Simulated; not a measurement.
Here is the system:

EuGa2:
```cif
data_EuGa2
_chemical_formula_sum 'Eu1 Ga2'
_space_group_name_H-M_alt 'P 1'
_space_group_IT_number 1
_cell_length_a 4.26607
_cell_length_b 4.26607
_cell_length_c 4.52402
_cell_angle_alpha 90.000
_cell_angle_beta 90.000
_cell_angle_gamma 120.000
loop_
_space_group_symop_operation_xyz
  'x, y, z'
loop_
_atom_site_label
_atom_site_type_symbol
_atom_site_fract_x
_atom_site_fract_y
_atom_site_fract_z
_atom_site_occupancy
Eu1 Eu 0.00000 0.00000 0.00000 1
Ga1 Ga 0.66667 0.33333 0.50000 1
Ga2 Ga 0.33333 0.66667 0.50000 1
```
The run is spin-polarised.

This is the r²SCAN-relaxed structure.

### Question
All from the unnamed program at the r²SCAN level (PAW), unless another level is named. Give the Bader charges.

### Answer
Eu +1.34, Ga -0.67 e.

Space group P6/mmm. The first step of the workflow began from a Materials Project structure, measured or hypothetical; the Crystallography Open Database files this formula in space group No. 191, but the cells were not matched. Its standing as an ambient phase is unchecked. The r²SCAN relaxation kept the symmetry of its start; its stability against distortions is not shown here. Spin order of the final state: ferromagnetic, the first of 4 collinear starts compared on coarse meshes. An antiferromagnetic order in a doubled cell, q = (1 1 0)/2, came out slightly lower there, close enough to count as a tie, so ferromagnetism is not shown to be the ground state. Caveat: open 4f shells can settle in a state that is not the lowest. Other orbital occupations within this spin state were not tried. No Hubbard U is applied. Scalar-relativistic: spin–orbit coupling is off unless named, which matters more the heavier the elements.

Potentials: the later of the program's two PAW sets.
